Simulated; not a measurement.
# Calculated with an electronic-structure code: BaPb$_{2}$, settings compared

input.yaml:

```yaml
crystal:
  lattice:
    - [0.0, 3.816573, 3.816573]
    - [3.816573, 0.0, 3.816573]
    - [3.816573, 3.816573, 0.0]
  atoms:
    - { symbol: Ba, position: [0.0, 0.0, 0.0] }
    - { symbol: Pb, position: [0.25, 0.25, 0.25] }
    - { symbol: Pb, position: [0.75, 0.75, 0.75] }
  symmetry: { tolerance: 0.0003 }
kpoints:
  mp_grid: { grid: [4, 4, 4], shift: [0, 0, 0] }
magnetization:
  spin_polarized: false
scf:
  occupations: { method: fermi_dirac, width: 0.0981 }
hamiltonian:
  pseudopotentials: { kind: paw }
  xc: pbesol
basis:
  ecutwfc: 420
output:
  forces: true
  stress: true
  eigenvalues: true
```

Run with:

```bash
dft run input.yaml --threads 1 --pin off --max-ram 2560MiB --backend cpu --events-out ev --progress --plain --runs-dir out
```

Origin of the cell: a known structure type with other elements, at an estimated volume, so it need not be a known compound.

Output of this run (shortened):

```
Pseudopotentials: kind: paw
Pseudopotential: Ba, paw, valence charge 10, recommended cutoff 420 eV (normal), Ba.paw
Pseudopotential: Pb, paw, valence charge 14, recommended cutoff 420 eV (normal), Pb.paw
Functional definition: PBEsol
  exchange = pbesol_x
  correlation = pbesol_c
Crystal: 3 atoms, lattice volume = 111.186 Å³
Basis set: ecut = 420 eV, 2109 PW (Γ), exchange–correlation on 80×80×80 points (8 copies of the dense FFT grid, shifted against one another)
Bands: 23, of which v1, the nominal top of the filled ones, is band 19 counted from 1 (18 counted from 0)
Symmetry: 48 space group operations
Space group: Fm-3m (ITA 225), of the structure as read, at distance tolerance 1.4e-3 Å
k-points: 8 of 64
[… 4 lines left out …]
Initial density: superposition of atomic densities (neutral atoms: chi_scale 0, normalization atom), corrected by the library's trained network
Functional: x = pbesol(κ = 0.804, μ = 0.123457), c = pbesol(β = 0.046)
SCF iter   1: F=—  HF=-29372.567781 eV  Δρ=1.35e-3  dr2=1.56e-3
SCF iter   2: F=—  HF=-29372.567266 eV  Δρ=4.00e-4  dr2=2.21e-4
SCF iter   3: F=—  HF=-29372.567304 eV  Δρ=2.52e-4  dr2=5.84e-5
SCF iter   4: F=—  HF=-29372.567278 eV  Δρ=2.86e-5  dr2=1.20e-6
SCF iter   5: F=—  HF=-29372.567278 eV  Δρ=9.65e-6  dr2=1.21e-7
SCF iter   6: F=-29372.567278 eV  HF=-29372.567278 eV  Δρ=1.70e-6  dr2=5.73e-9
SCF 1 converged in 6 iterations: F = -29372.567278 eV  dr2 = 5.73e-9
SCF converged after 6 iterations
Free energy (F): -29372.567278 eV
Harris-Foulkes:  -29372.567278 eV  (|F-HF|=4.11e-10)
Internal energy: -29372.522302 eV  (E = F + TS)
E sigma→0 (E₀):  -29372.544790 eV
Entropy (-TS):   -0.044977 eV (-14.992 meV/atom)
Fermi energy:    8.506680 eV
--- Per-component energies (eV) ---
  E_band       = -181.291101
  E_kinetic    = 751.527821
  E_local      = -2764.454518  (includes V_loc(G=0)·N_el)
  E_nonlocal   = 762.188345
  E_hartree    = 1091.797947
  E_xc         = -604.898399
  E_vxc        = -401.488867  (∫ρ·V_xc dr)
  E_paw        = -25654.747694  (= ΣΔE_a)
  E_vpaw       = -712.661729  (= ΣTr[D̂ρ^β])
  E_aug_tail   = 0.000091  (compensation charges beyond the density's cutoff)
  E_ewald      = -2954.211560
  E_core_change = 0.275666  (= ΣΔE_core)
  E_smearing   = -0.044977  (= −TS)
  Σ components = -29372.567278   (vs F -29372.567278, Δ=0.00e0)
--- Forces (eV/Å), atoms counted from 1 ---
  atom   1  Ba    -0.000000     0.000000     0.000000
  atom   2  Pb    -0.000000     0.000000     0.000000
  atom   3  Pb    -0.000000    -0.000000     0.000000
  max |Σ_I F_I| component: 5.55e-17 eV/Å
--- Stress (GPa, compression-positive) ---
        2.090764      -0.000000      -0.000000
        0.000000       2.090764       0.000000
        0.000000       0.000000       2.090764
  P = ⅓ Tr σ = 2.0908 GPa (20.908 kbar)
```

The same input was run again with these changes:

1. `basis.ecutwfc` 420 → "700 eV"; `hamiltonian.dispersion` default → d3bjatm
2. `scf.eigensolver.kind` default → davidson; `basis.precision` default → f64; `magnetization` { spin_polarized: false } → { spin_polarized: true } (starts: small); typed moments: Ba1 0.2, Pb2 0.2, Pb3 0.2
3. `hamiltonian.xc` pbesol → cam_b3lyp; `kpoints.mp_grid.shift` [0, 0, 0] → [0.5, 0.5, 0.5]; `scf.mixing.algorithm` default → msr1; `scf.mixing.beta` default → 0.05
4. `scf.max_iter` default → 2

| run | end | SCF iterations | P (GPa) | max force component (eV/Å) | moment (μB) | ΔE(σ→0) (meV/atom) |
| --- | --- | --- | --- | --- | --- | --- |
| base | converged | 6 | 2.09 | 0.000 | – | 0 |
| 1 | converged | 6 | 0.53 | 0.000 | – | – |
| 2 | converged | 13 | 2.09 | 0.000 | 0.00 | 0.00 |
| 3 | converged | 39 | 4.75 | 0.071 | – | – |
| 4 | SCF not converged | 2 | – | – | – | – |

Energies are compared only where functional, datasets, charge and starting cell are the same.

Caveats of the base run: no spin-orbit coupling, though heavy elements are present; the k mesh is coarse if the cell is a metal.

Run 2: a starting moment was lost.
Run 3: forces of this functional can be a tenth off on datasets made under PBE; the exchange threshold is loose for a stress; the k mesh keeps only part of the crystal's symmetry.

The base run ran for 1.4 s on 1 thread of AMD EPYC 7R13 Processor (Zen 3) (shared host), peak memory 0.4 GiB, from the program's own first density.
